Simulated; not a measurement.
A starting guess for TiB$_{2}$:

```yaml
crystal:
  lattice:
    - [-3.40703, 3.40703, 2.74142]
    - [3.40703, -3.40703, 2.74142]
    - [3.40703, 3.40703, -2.74142]
  atoms:
    - { symbol: B, position: [0.65800, 0.15800, 0.81600] }
    - { symbol: B, position: [0.84200, 0.65800, 0.50000] }
    - { symbol: B, position: [0.15800, 0.34200, 0.50000] }
    - { symbol: B, position: [0.34200, 0.84200, 0.18400] }
    - { symbol: Ti, position: [0.25000, 0.25000, 0.00000] }
    - { symbol: Ti, position: [0.75000, 0.75000, 0.00000] }
```

Problem. What pressure and largest force component does PBE in a plane-wave PAW code find here?

Solution. -22.7 GPa and 0.75 eV/Å.

Problem. Cell and atoms are relaxed under the start's symmetry. What changes?

Solution. The volume shrinks by 52.3 % and the energy changes by -2359 meV/atom; space group P4/mmm (from I4/mcm). Structure at the end of this first relaxation, on a coarse k-mesh:
```yaml
crystal:
  lattice:
    - [-2.09192, 2.09192, 3.47117]
    - [2.09192, -2.09192, 3.47117]
    - [2.09192, 2.09192, -3.47117]
  atoms:
    - { symbol: B, position: [0.75000, 0.25000, 0.00000] }
    - { symbol: B, position: [0.75000, 0.75000, 0.50000] }
    - { symbol: B, position: [0.25000, 0.25000, 0.50000] }
    - { symbol: B, position: [0.25000, 0.75000, 0.00000] }
    - { symbol: Ti, position: [0.25000, 0.25000, 0.00000] }
    - { symbol: Ti, position: [0.75000, 0.75000, 0.00000] }
```

The cell is a constructed one: a structure type filled with these elements; neither database checked (COD, Materials Project) lists it. It is not the phase usual at ambient conditions (space group No. 191). The cell was relaxed with PBE under the symmetry of its start; its stability against distortions is not shown here. The run is not spin-polarised.

Potentials: the later of the program's two PAW sets.
